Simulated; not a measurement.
Starting cell, CoPtO2 (delafossite type, space group R-3m):

```yaml
crystal:
  lattice:
    - [1.40441, 0.81084, 5.90540]
    - [-1.40441, 0.81084, 5.90540]
    - [0.00000, -1.62167, 5.90540]
  atoms:
    - { symbol: Pt, position: [0.00000, 0.00000, 0.00000] }
    - { symbol: Co, position: [0.50000, 0.50000, 0.50000] }
    - { symbol: O, position: [0.11223, 0.11223, 0.11223] }
    - { symbol: O, position: [0.88777, 0.88777, 0.88777] }
```

Scan: atom 1 (Pt, nearest neighbour O at 1.988 Å; its periodic images, 2.8 Å or more away, move with it) is displaced along Cartesian [111], direction (0.577, 0.577, 0.577) in Cartesian axes, by s. The other atoms stay.

Computed with PBEsol (plane waves to 420 eV, PAW, scalar-relativistic). k mesh 14×14×14 (Γ-centred), Fermi-Dirac smearing 0.05 eV. Energies are smeared free energies. With partly filled bands, energies and forces of such displacements shift with the k mesh and the smearing. On this mesh the relaxed cell isn't quite at rest: it carries a pressure of 0.2 GPa (compression positive) at the zero of the scan. CoPtO2 is run without spin polarisation and with no Hubbard U. CoPtO2 was placed on the delafossite prototype; in this space group it isn't among the measured cells at hand, so whether it has been observed is unchecked. CoPtO2 was relaxed with its symmetry unable to fall. Spin-orbit coupling is left out, though Pt is heavy. ΔE is measured from the undisplaced structure. The last digit holds for this mesh only.

```
s (Å)   ΔE (meV/cell)
------  -------------
-0.400       withheld
-0.320          676.8
-0.240          387.3
-0.160          174.2
-0.080           43.9
0.000             0.0
0.080            43.9
0.160           174.2
0.240           387.3
0.320           676.8
0.400        withheld
```

Task: Fit an even polynomial form (powers 2, 4) to the given rows and predict ΔE at s = -0.400.

Result: Least squares on the 9 given rows: ΔE = (6871)·s² + (-2554)·s⁴, in meV/cell with s in Å; root-mean-square residual 0.02 meV/cell. At -0.400 the fit gives 1034.0 meV/cell; the calculation gives 1033.9 meV/cell, so the extrapolation is off by 0.1 (+0.0 %). The quadratic term alone would give 1099.4 meV/cell.

(A displaced cell: forces are minus the slopes of the energy, force constants its curvatures, and phonons follow from these.)
